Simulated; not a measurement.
One crystal and one scan (energy over volume and axial ratio) at two levels, PBE-D3(BJ) (plane waves to 420 eV, PAW, scalar-relativistic) and r2SCAN+rVV10 (plane waves to 500 eV, PAW, scalar-relativistic), each from its own relaxed cell and on its own mesh. The cell shown is that of PBE-D3(BJ).

PbI2 (CdI2 type)

```yaml
crystal:
  lattice:
    - [4.55901, 0.00000, 0.00000]
    - [-2.27951, 3.94822, 0.00000]
    - [0.00000, 0.00000, 6.97266]
  atoms:
    - { symbol: Pb, position: [0.00000, 0.00000, 0.00000] }
    - { symbol: I, position: [0.33333, 0.66667, 0.27094] }
    - { symbol: I, position: [0.66667, 0.33333, 0.72906] }
```

The relaxed cell is deformed in two ways at once: its volume V is scaled, and at that volume it is stretched along z (the c axis of the conventional cell) so that c/a changes. Fractional atomic positions are held.

Energies are smeared free energies. PbI2 was relaxed with its symmetry unable to fall. Spin-orbit coupling is left out, though I and Pb are heavy. As the atoms are clamped, bonds stretch with the cell, which overstates energies and stresses. Percentages come from the unrounded values. Both scans cover V/V₀ from 0.960 to 1.040 and (c/a)/(c/a)₀ from 0.880 to 1.120.

Results of PBE-D3(BJ):

| Item | Value |
|---|---|
| Lattice constant c (Å) | 6.973 |
| Relaxed volume (Å³/atom) | 41.84 |
| Band gap of the relaxed cell, no spin-orbit coupling (eV) | 2.18 |
| Modulus against c/a change at fixed volume, (3/4V)·∂²E/∂(ln c/a)² (fit, atoms clamped) (GPa) | 6.2 |

What does r2SCAN+rVV10 give for the same quantities?


```
quantity                                                                                      r2SCAN+rVV10  PBE-D3(BJ) − r2SCAN+rVV10
--------------------------------------------------------------------------------------------  ------------  -------------------------
Lattice constant c (Å)                                                                               7.054            -0.081 (-1.2 %)
Relaxed volume (Å³/atom)                                                                             42.34             -0.50 (-1.2 %)
Band gap of the relaxed cell, no spin-orbit coupling (eV)                                             2.58              -0.40 (-15 %)
Modulus against c/a change at fixed volume, (3/4V)·∂²E/∂(ln c/a)² (fit, atoms clamped) (GPa)           6.9                -0.7 (-9 %)
```

PBE-D3(BJ) gives the lower value for: lattice constant c; relaxed volume; band gap of the relaxed cell, no spin-orbit coupling; modulus against c/a change at fixed volume. Neither level is exact: the differences show how much the result hangs on the functional.

(Under strain, the slope of the energy per volume gives the stress and its curvature an elastic modulus.)
